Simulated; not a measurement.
Au (fcc (Cu type), Fm-3m) at seven volumes, DFT-LDA with PAW potentials, scaled uniformly. One row is withheld.

| V (Å³/atom) | P (GPa) |
|---|---|
| 15.072 | ? |
| 15.569 | 14.33 |
| 16.066 | 6.43 |
| 16.562 | 0.00 |
| 17.059 | -5.24 |
| 17.556 | -9.51 |
| 18.053 | -12.99 |

### Question
Fit the shown pressures and predict the withheld one.

### Answer
P = (3/2)B₀(x^(7/2) − x^(5/2))[1 + (3/4)(B′ − 4)(x − 1)] with x = (V₀/V)^(2/3). Least squares on the six rows gives V₀ = 16.563 Å³/atom, B₀ = 194 GPa, B′ = 5.80. At V = 15.072, x = 1.0649 and P = 24.04 GPa. The run itself gave 23.98 GPa.

Symmetry was held in the LDA relaxation; phonons on a q-mesh show no instability. Scalar-relativistic: spin–orbit coupling is off unless named, which matters more the heavier the elements.

Potentials: the earlier of the program's two PAW sets. The files were generated under PBE; for other functionals the program regenerates the frozen cores, and for LDA and PBEsol the local potential too.
